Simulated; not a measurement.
A relaxation computed with an electronic-structure code, from input to last step.

```yaml
crystal:
  lattice:
    - [3.8727833306, 0.0, 0.0]
    - [-1.9363916653, 3.3539287476, 0.0]
    - [0.0, 0.0, 5.1535862278]
  atoms:
    - { symbol: Cu, position: [0.0, 0.0, 0.0] }
    - { symbol: Cu, position: [0.0, 0.0, 0.5] }
    - { symbol: Sn, position: [0.3333333333, 0.6666666667, 0.25] }
    - { symbol: Sn, position: [0.6666666667, 0.3333333333, 0.75] }
basis:
  ecutwfc: 420
kpoints:
  mp_grid: { grid: [12, 12, 10] }
hamiltonian:
  xc: pbesol
scf:
  occupations: { method: gaussian, width: 0.1 }
output:
  forces: true
  stress: true
  eigenvalues: true
relax:
  adjacent_minimum: "off"
  f_tol: 0.008
  max_steps: 40
  cell: { stress_tol: 0.015, fix: [a, b, gamma] }
```

```bash
dft run input.yaml --threads 1 --pin off --max-ram 2560MiB --backend cpu --events-out ev --progress --plain --runs-dir out
```

Method: DFT PBEsol, scalar-relativistic, plane waves, PAW.

Of 6 frames 6 are shown, positions in Å and forces in eV/Å; the SCF threshold varies from step to step. Steps run on the plane waves of an earlier cell, with a Pulay correction in the pressure. The basis is chosen afresh for the last frame, the zero of the energies, and at times for earlier ones too; energy and pressure step there, also at an unchanged geometry.

```xyz
4
Lattice="3.8728 0.0000 0.0000 -1.9364 3.3539 0.0000 0.0000 0.0000 5.1536" Properties=species:S:1:pos:R:3:forces:R:3 pbc="T T T" step=1 free_energy_over_end_meV_per_atom=4.12 pressure_GPa=10.78
Cu    0.0000    0.0000    0.0000    0.0000    0.0000    0.0000
Cu    0.0000    0.0000    2.5768    0.0000    0.0000    0.0000
Sn    0.0000    2.2360    1.2884    0.0000    0.0000    0.0000
Sn    1.9364    1.1180    3.8652    0.0000    0.0000    0.0000
4
Lattice="3.8728 0.0000 0.0000 -1.9364 3.3539 0.0000 0.0000 0.0000 5.2328" Properties=species:S:1:pos:R:3:forces:R:3 pbc="T T T" step=2 free_energy_over_end_meV_per_atom=0.59 pressure_GPa=8.89
Cu    0.0000    0.0000    0.0000    0.0000    0.0000    0.0000
Cu    0.0000    0.0000    2.6164    0.0000    0.0000    0.0000
Sn    0.0000    2.2360    1.3082    0.0000    0.0000    0.0000
Sn    1.9364    1.1180    3.9246    0.0000    0.0000    0.0000
4
Lattice="3.8728 0.0000 0.0000 -1.9364 3.3539 0.0000 0.0000 0.0000 5.2672" Properties=species:S:1:pos:R:3:forces:R:3 pbc="T T T" step=3 free_energy_over_end_meV_per_atom=0.24 pressure_GPa=8.13
Cu    0.0000    0.0000    0.0000    0.0000    0.0000    0.0000
Cu    0.0000    0.0000    2.6336    0.0000    0.0000    0.0000
Sn    0.0000    2.2360    1.3168    0.0000    0.0000    0.0000
Sn    1.9364    1.1180    3.9504    0.0000    0.0000    0.0000
4
Lattice="3.8728 0.0000 0.0000 -1.9364 3.3539 0.0000 0.0000 0.0000 5.2733" Properties=species:S:1:pos:R:3:forces:R:3 pbc="T T T" step=4 free_energy_over_end_meV_per_atom=0.24 pressure_GPa=8.00
Cu    0.0000    0.0000    0.0000    0.0000    0.0000    0.0000
Cu    0.0000    0.0000    2.6366    0.0000    0.0000    0.0000
Sn    0.0000    2.2360    1.3183    0.0000    0.0000    0.0000
Sn    1.9364    1.1180    3.9550    0.0000    0.0000    0.0000
4
Lattice="3.8728 0.0000 0.0000 -1.9364 3.3539 0.0000 0.0000 0.0000 5.2739" Properties=species:S:1:pos:R:3:forces:R:3 pbc="T T T" step=5 free_energy_over_end_meV_per_atom=0.24 pressure_GPa=7.99
Cu    0.0000    0.0000    0.0000    0.0000    0.0000    0.0000
Cu    0.0000    0.0000    2.6369    0.0000    0.0000    0.0000
Sn    0.0000    2.2360    1.3185    0.0000    0.0000    0.0000
Sn    1.9364    1.1180    3.9554    0.0000    0.0000    0.0000
4
Lattice="3.8728 0.0000 0.0000 -1.9364 3.3539 0.0000 0.0000 0.0000 5.2739" Properties=species:S:1:pos:R:3:forces:R:3 pbc="T T T" step=6 free_energy_over_end_meV_per_atom=0.00 pressure_GPa=7.98
Cu    0.0000    0.0000    0.0000    0.0000    0.0000    0.0000
Cu    0.0000    0.0000    2.6369    0.0000    0.0000    0.0000
Sn    0.0000    2.2360    1.3185    0.0000    0.0000    0.0000
Sn    1.9364    1.1180    3.9554    0.0000    0.0000    0.0000
```

It took 63 s on 1 thread of Intel(R) Xeon(R) Platinum 8488C (Sapphire Rapids), with other jobs on the host, peak memory 0.58 GiB.